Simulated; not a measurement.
A starting guess for Br:

```yaml
crystal:
  lattice:
    - [3.33500, -2.24000, 0.00000]
    - [3.33500, 2.24000, 0.00000]
    - [0.00000, 0.00000, 8.72000]
  atoms:
    - { symbol: Br, position: [0.63500, 0.36500, 0.39000] }
    - { symbol: Br, position: [0.86500, 0.13500, 0.89000] }
    - { symbol: Br, position: [0.13500, 0.86500, 0.11000] }
    - { symbol: Br, position: [0.36500, 0.63500, 0.61000] }
```

**Question.** What pressure and largest force component does plane-wave PAW r²SCAN find here?

**Answer.** 1.8 GPa and 0.81 eV/Å.

**Question.** Cell and atoms are relaxed under the start's symmetry. What changes?

**Answer.** The volume grows by 1.5 % and the energy changes by -23 meV/atom; space group Cmce. Structure at the end of this first relaxation, on a coarse k-mesh:
```yaml
crystal:
  lattice:
    - [3.55468, -2.12241, 0.00000]
    - [3.55468, 2.12241, 0.00000]
    - [0.00000, 0.00000, 8.76047]
  atoms:
    - { symbol: Br, position: [0.64026, 0.35974, 0.38414] }
    - { symbol: Br, position: [0.85974, 0.14026, 0.88414] }
    - { symbol: Br, position: [0.14026, 0.85974, 0.11586] }
    - { symbol: Br, position: [0.35974, 0.64026, 0.61586] }
```

The r²SCAN relaxation kept the symmetry of its start. The substance is a gas or liquid at ambient conditions; this is its low-temperature solid. A crystal of weakly bound units computed without a dispersion correction: the cell and the soft elastic constants depend strongly on that.

Potentials: the earlier of the program's two PAW sets. The files were generated under PBE; for other functionals the program regenerates the frozen cores, and for LDA and PBEsol the local potential too.
